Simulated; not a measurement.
antifluorite-structured Pa₂Te

Computed with an electronic-structure code (plane waves, PAW, 420 eV cutoff): LDA, scalar-relativistic, collinear spin, 8×8×8 k-mesh, Gaussian smearing of 0.05 eV; PAW files: the program's generated set soft_2.

Space group Fm-3m (No. 225). a = 6.973 Å, b = 6.973 Å, c = 6.973 Å, α = 90.00°, β = 90.00°, γ = 90.00°
| atom | site | symmetry | x | y | z |
| --- | --- | --- | --- | --- | --- |
| Pa | 8c | -43m | 0.2500 | 0.7500 | 0.7500 |
| Te | 4a | m-3m | 0.0000 | 0.0000 | 0.0000 |

The structure was built from a prototype; whether the compound forms in it isn't claimed.

Magnetic state: non-magnetic, site spin moments none.

The cell above was scaled in volume, its shape and atoms being fixed by the lattice's symmetry. Energies are counted from the cell above.

```json
{"V (Å³/atom)": "27.123", "ΔE (meV/atom)": "14.64", "P from the stress (GPa)": "4.35"}
{"V (Å³/atom)": "27.688", "ΔE (meV/atom)": "3.49", "P from the stress (GPa)": "2.08"}
{"V (Å³/atom)": "28.254", "ΔE (meV/atom)": "0.00", "P from the stress (GPa)": "0.04"}
{"V (Å³/atom)": "28.819", "ΔE (meV/atom)": "3.33", "P from the stress (GPa)": "-1.78"}
{"V (Å³/atom)": "29.384", "ΔE (meV/atom)": "12.73", "P from the stress (GPa)": "-3.41"}
```

**Question.** Do the energies and the pressures agree? Compare −ΔE/ΔV between neighbouring points (1 meV/Å³ = 0.1602 GPa) with the mean of their pressures.

**Answer.** 
```
interval (Å³/atom)  −ΔE/ΔV (GPa)  mean P (GPa)
    27.12 to 27.69           3.2           3.2
    27.69 to 28.25           1.0           1.1
    28.25 to 28.82          -0.9          -0.9
    28.82 to 29.38          -2.7          -2.6
```
They differ by 0.07 GPa at most.

**Question.** What do the two routes give for V0, B0 and B0′?

**Answer.** A third-order Birch–Murnaghan fit of the energies: V0 = 28.25 Å³/atom, B0 = 97 GPa, B0′ = 4.8. A polynomial of P in ln V, with B = −dP/d ln V at P = 0: V0 = 28.27 Å³/atom, B0 = 96 GPa, B0′ = 4.6.

B0·V0 = 96.6 GPa × 28.25 Å³ = 17.04 eV/atom sets the scale: near the minimum ΔE ≈ ½ B0 V0 x², with x = V/V0 − 1, and a pressure of 1.0 GPa squeezes the volume by about 1 %. At the ends of the curve: x = −4.0 % predicts 13.5 meV/atom and the run gives 14.6; x = +4.0 % predicts 13.7 meV/atom and the run gives 12.7. The curve is steeper than the parabola on the compressed side and flatter on the expanded side: the bulk modulus rises with pressure.

No spin–orbit coupling, a notable omission for heavy elements. The starting moments died out; a magnetic state reached from other starts isn't excluded. The run is a metal.

Time and hardware: 5 of the runs behind this (inputs of 3 atoms) took 9.1 to 25 s of wall time each (median 10 s), on 4 threads (processor not recorded). The program was a development build.
